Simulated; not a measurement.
Consider the following.

RbCdF3:
```cif
data_CdF3Rb
_chemical_formula_sum 'Rb1 Cd1 F3'
_space_group_name_H-M_alt 'Pm-3m'
_space_group_IT_number 221
_space_group_name_Hall '-P 4 2 3'
_cell_length_a 4.41095
_cell_length_b 4.41095
_cell_length_c 4.41095
_cell_angle_alpha 90.000
_cell_angle_beta 90.000
_cell_angle_gamma 90.000
loop_
_atom_site_label
_atom_site_type_symbol
_atom_site_symmetry_multiplicity
_atom_site_Wyckoff_symbol
_atom_site_fract_x
_atom_site_fract_y
_atom_site_fract_z
_atom_site_occupancy
Rb1 Rb 1 a 0.00000 0.00000 0.00000 1
Cd1 Cd 1 b 0.50000 0.50000 0.50000 1
F1 F 3 c 0.00000 0.50000 0.50000 1
```

This is the PBEsol-relaxed structure.

Question: All from DFT-PBEsol with PAW potentials, unless another level is named. What is the electronic dielectric constant ε∞ (DFPT)?

Answer: 2.48.

Question: Predict the Born charges (a third of the trace).

Answer: Rb +1.24, Cd +2.37, F -1.20 e.

Question: And the Bader charges?

Answer: Rb +0.90, Cd +1.42, F -0.77 e.

The first step of the workflow began from a Materials Project structure, measured or hypothetical; the Crystallography Open Database copy checked does not list it. Whether it is the stable phase at ambient conditions was not checked. The cell was relaxed with PBEsol under the symmetry of its start; its stability against distortions is not shown here. Spin–orbit coupling is left out wherever it is not named.

Potentials: the later of the program's two PAW sets.
